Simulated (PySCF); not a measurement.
A molecule has these computed properties:

- orbital gap (M06-2X/def2-TZVPD, PySCF; gas phase, geometry PBE0-D3(BJ)/def2-TZVPD) = 11.25 eV
- highest occupied level (PBE0/def2-TZVPD, PySCF; gas phase, geometry B3LYP-D3(BJ)/def2-TZVPD) = -19.91 eV
- mean static polarisability (PBE0/def2-TZVPD, PySCF; gas phase, geometry B3LYP-D3(BJ)/def2-TZVPD) = 10.5 bohr³
- orbital gap (PBE/def2-TZVPD, PySCF; gas phase, geometry PBE0-D3(BJ)/def2-TZVPD) = 4.79 eV
- mean static polarisability (ωB97X/def2-TZVPD, PySCF; gas phase, geometry PBE0-D3(BJ)/def2-TZVPD) = 10.5 bohr³
- highest occupied level (PBE/def2-TZVPD, PySCF; gas phase, geometry PBE0-D3(BJ)/def2-TZVPD) = -18.01 eV
- highest occupied level (M06-2X/def2-TZVPD, PySCF; gas phase, geometry PBE0-D3(BJ)/def2-TZVPD) = -21.67 eV
- mean static polarisability (M06-2X/def2-TZVPD, PySCF; gas phase, geometry PBE0-D3(BJ)/def2-TZVPD) = 10.4 bohr³
- orbital gap (PBE0/def2-TZVPD, PySCF; gas phase, geometry B3LYP-D3(BJ)/def2-TZVPD) = 8.03 eV

**Question.** Identify it.
A) AgF (SMILES [F][Ag])
B) BaF+ (SMILES [F][Ba+])
C) CH2F+ (SMILES [CH2+]F)
D) ClFMg (SMILES [F][Mg][Cl])

**Answer.** C, CH2F+ (SMILES [CH2+]F). The others differ: BaF+ (SMILES [F][Ba+]) has mean static polarisability 20.0 bohr³ (M06-2X/def2-TZVPD, PySCF) and highest occupied level -12.57 eV (PBE/def2-TZVPD, PySCF); AgF (SMILES [F][Ag]) has highest occupied level -6.60 eV (PBE/def2-TZVPD, PySCF; gas phase, geometry B3LYP-D3(BJ)/def2-TZVPD) and orbital gap 2.35 eV (PBE/def2-TZVPD, PySCF; gas phase, geometry B3LYP-D3(BJ)/def2-TZVPD); ClFMg (SMILES [F][Mg][Cl]) has mean static polarisability 33.5 bohr³ (PBE0/def2-TZVPD, PySCF; gas phase, geometry B3LYP-D3(BJ)/def2-TZVP) and highest occupied level -7.68 eV (PBE/def2-TZVPD, PySCF; gas phase, geometry B3LYP-D3(BJ)/def2-TZVP).
